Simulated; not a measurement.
AgI:
```xyz
4
Lattice="4.6503 0.0000 0.0000 -2.3251 4.0272 0.0000 0.0000 0.0000 7.5955" Properties=species:S:1:pos:R:3 pbc="T T T"
Ag     0.0000     2.6848     0.0181
Ag     2.3251     1.3424     3.8158
I      0.0000     2.6848     2.8674
I      2.3251     1.3424     6.6652
```

Cartesian axes are those of the cell as given.

Give the high-frequency dielectric tensor and the Born effective charge tensors of the independent atoms from DFPT, r²SCAN (plane waves, PAW).


ε∞:
```
4.57  0.00  0.00
0.00  4.57  0.00
0.00  0.00  4.63
```
Z* of atom 1 (Ag), rows: field, columns: displacement, in e:
```
1.20  0.00  0.00
0.00  1.20  0.00
0.00  0.00  1.23
```
Z* of atom 3 (I), rows: field, columns: displacement, in e:
```
-1.20   0.00   0.00
 0.00  -1.20   0.00
 0.00   0.00  -1.23
```

Static charges for comparison (Bader): Ag1 +0.35, I3 -0.35 e. Born charges measure polarisation by displacement and can exceed these by far.

Space group P6_3mc (wurtzite). Symmetry was held in the r²SCAN relaxation; of distortions, only those at the zone centre were tested. The run is not spin-polarised. Spin–orbit coupling is left out wherever it is not named.

Potentials: the earlier of the program's two PAW sets.
